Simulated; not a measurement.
# Data sheet: LaNiO$_{3}$ (DFT)

LaNiO$_{3}$:
```cif
data_La2Ni2O6
_chemical_formula_sum 'La2 Ni2 O6'
_space_group_name_H-M_alt 'P 1'
_space_group_IT_number 1
_cell_length_a 5.32731
_cell_length_b 5.32731
_cell_length_c 5.32731
_cell_angle_alpha 61.003
_cell_angle_beta 61.003
_cell_angle_gamma 61.003
loop_
_space_group_symop_operation_xyz
  'x, y, z'
loop_
_atom_site_label
_atom_site_type_symbol
_atom_site_fract_x
_atom_site_fract_y
_atom_site_fract_z
_atom_site_occupancy
La1 La 0.25000 0.25000 0.25000 1
La2 La 0.75000 0.75000 0.75000 1
Ni1 Ni 0.00000 0.00000 0.00000 1
Ni2 Ni 0.50000 0.50000 0.50000 1
O1 O 0.79792 0.25000 0.70208 1
O2 O 0.20208 0.75000 0.29792 1
O3 O 0.70208 0.79792 0.25000 1
O4 O 0.29792 0.20208 0.75000 1
O5 O 0.25000 0.70208 0.79792 1
O6 O 0.75000 0.29792 0.20208 1
```

Space group R-3c (No. 167); conventional cell a = b = 5.408 Å, c = 12.949 Å, α = β = 90.00°, γ = 120.00°.

Method: DFT-PBEsol with PAW potentials. Geometry: relaxed at this level of theory. Other levels are named where they apply.

Cell and energy:

| Property | Result |
|---|---|
| Volume per atom | 10.93 Å³ |
| Density | 7.46 g/cm³ |
| Formation energy from the elements (no fitted shifts) | -2207 meV/atom |

Electronic structure:

| Property | Value |
|---|---|
| Electronic character | metallic (no gap) |
| Density of states at the Fermi level | 0.40 states/eV per atom (mean over ±0.08 eV) |
| Gap with spin–orbit coupling | none (metallic) |

Magnetism:

| Property | Value |
|---|---|
| Magnetic order | non-magnetic (starting moments vanished) |

Mechanics:

| Item | Result |
|---|---|
| Bulk modulus (Birch–Murnaghan fit) | 190 GPa |
| Pressure derivative B′ | 4.4 |

Phonons:

| Item | Result |
|---|---|
| Highest zone-centre frequency | 602 cm⁻¹ |
| Zone-centre stability | no imaginary mode at Γ |

The first step of the workflow began from a Materials Project structure, measured or hypothetical; the Crystallography Open Database files this formula in space group No. 167, but the cells were not matched. Its standing as an ambient phase is unchecked. Symmetry was held in the PBEsol relaxation. The workflow began spin-polarised and lost its moments. No Hubbard U is applied. The compound may be a true metal, but semilocal functionals without U, or a wrong spin order, can also close a gap. As this level gives no gap, phonon frequencies hold no LO–TO term and depend on the k-mesh and smearing (Fermi–Dirac, 0.1 eV here). The references are the lowest solids computed at this level, not always the standard phases (solids in place of the gases). Scalar-relativistic: spin–orbit coupling is off unless named, which matters more the heavier the elements.

Potentials: the earlier of the program's two PAW sets. The files were generated under PBE; for other functionals the program regenerates the frozen cores, and for LDA and PBEsol the local potential too.
